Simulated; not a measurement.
An input:

Input:
```yaml
crystal:
  lattice:
    - [3.978725643, 0.0, 0.0]
    - [-1.9893628215, 3.4456774815, 0.0]
    - [0.0, 0.0, 9.7836191541]
  atoms:
    - { symbol: La, position: [0.0, 0.0, 0.5] }
    - { symbol: La, position: [0.0, 0.0, 0.0] }
    - { symbol: I, position: [0.6666666667, 0.3333333333, 0.75] }
    - { symbol: I, position: [0.3333333333, 0.6666666667, 0.25] }
kpoints:
  mp_grid: { grid: [12, 12, 5] }
hamiltonian:
  xc: r2scan
  pseudopotentials: { kind: paw }
scf:
  occupations: { method: gaussian, width: 0.05 }
relax:
  f_tol: 0.01
  max_steps: 60
  cell: { stress_tol: 0.008 }
output: { eigenvalues: true }
```

Problem. How many symmetry operations and irreducible k-points will the run report?

Solution. 24 operations, 57 of 720 k-points.

Problem. With a cutoff of 500 eV, how many plane waves at Γ?

Solution. 3413.

It took very roughly 90 core-seconds on shared server cores.

Space group P6_3/mmc (NiAs type). The first step of the workflow began from a Materials Project structure, measured or hypothetical; the Crystallography Open Database files this formula in space group No. 194, but the cells were not matched. Its standing as an ambient phase is unchecked. The cell was relaxed with r²SCAN under the symmetry of its start; whether a distortion lowers the energy is not shown. Spin–orbit coupling is left out wherever it is not named.

Potentials: the later of the program's two PAW sets.

The program is a plane-wave DFT code.
